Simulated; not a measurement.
With plane-wave PAW r²SCAN, LiBeSb in the hexagonal phase (P6_3mc; Li on 2a, Be on 2b, Sb on 2b) relaxes to a = 4.161 Å, c = 6.771 Å. Its formation energy from the elements is -0.33 eV/atom, with no fitted shifts.

It is gapped at this level: 1.13 eV (indirect). The valence maximum lies at Γ and the conduction minimum at M (3 equivalent valleys). HSE06 on the same cell gives 1.34 eV. Gap from r²SCAN with spin–orbit coupling: 0.94 eV. The electron mass is 0.14, 1.4, 1.5 mₑ (principal values). The hole mass is 0.081, 0.92, 0.92 mₑ (principal values).

The bulk modulus is 580 kbar. The relaxed-ion elastic constants in GPa are C11 = 133, C12 = 30.6, C13 = 17.6, C33 = 127, C44 = 47.0. The elastic constants imply a Debye temperature near 428 K. Without the LO–TO term the highest mode at Γ lies at 457 cm⁻¹. Bader charges are Li +0.88, Be +1.34, Sb -2.22 e.

The first step of the workflow began from a Materials Project structure, measured or hypothetical; the Crystallography Open Database files this formula in space group No. 186, but the cells were not matched. Whether it is the stable phase at ambient conditions was not checked. The r²SCAN relaxation kept the symmetry of its start; of distortions, only those at the zone centre were tested. The references are the lowest solids computed at this level, not always the standard phases. Spin–orbit coupling is left out wherever it is not named.

Potentials: the later of the program's two PAW sets.
